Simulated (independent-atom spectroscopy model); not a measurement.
Calculated thin-foil intensities (RBEB ionisation, xraylib yields and rates) for an ideal detector. Only a fixed set of main lines is modelled (Kα, Kβ; from Sc Lℓ, Lη, Lα, Lβ1-4,6,15, Lγ1-3; from Gd Mα and Mβ, which are rough), and Siegbahn partners within 80 eV are merged at their weighted mean. Lines under 0.5 % are left out. Conditions: 60 keV beam, spectrum up to 20 keV.

Question: Every element of the compound shows at least one peak. Which elements are present, and in what ratio?

```
energy (keV)  relative intensity
       0.183                16.2
       1.487                80.8
       1.554                 1.1
       2.253                 3.8
       2.382                 1.1
       2.558               100.0
       2.683                36.0
       2.755                 8.2
       2.763                0.68
       2.836                 5.5
       2.965                 2.0
       3.181                 1.4
       4.289                 1.5
       4.838                39.1
       5.263                17.0
       5.276                 2.6
       5.363                 3.9
       5.613                 6.3
       6.054                 2.8
       6.335                 1.5
      19.150                 7.2
      19.279                13.7
```

In this model the signal per atom, relative to the largest, is 0.325 for the peak at 0.183, 0.808 for the peak at 1.487, 1.00 for the peak at 2.558, 0.782 for the peak at 4.838.

Answer: CeAl₂BRu₂. Assignments: 0.183 B Kα1,2, 1.487 Al Kα1,2, 1.554 Al Kβ1,3, 2.253 Ru Lℓ, 2.382 Ru Lη, 2.558 Ru Lα1,2, 2.683 Ru Lβ1, 2.755 Ru Lβ3,4, 2.763 Ru Lβ6, 2.836 Ru Lβ2,15, 2.965 Ru Lγ1, 3.181 Ru Lγ2,3, 4.289 Ce Lℓ, 4.838 Ce Lα1,2, 5.263 Ce Lβ1, 5.276 Ce Lβ4, 5.363 Ce Lβ3, 5.613 Ce Lβ2,15, 6.054 Ce Lγ1, 6.335 Ce Lγ2,3, 19.150 Ru Kα2, 19.279 Ru Kα1. Intensity over signal per atom gives B 16.2/0.325 ≈ 50, Al 80.8/0.808 ≈ 100, Ru 100.0/1.00 ≈ 100, Ce 39.1/0.782 ≈ 50, in the ratio 1 : 2 : 2 : 1.
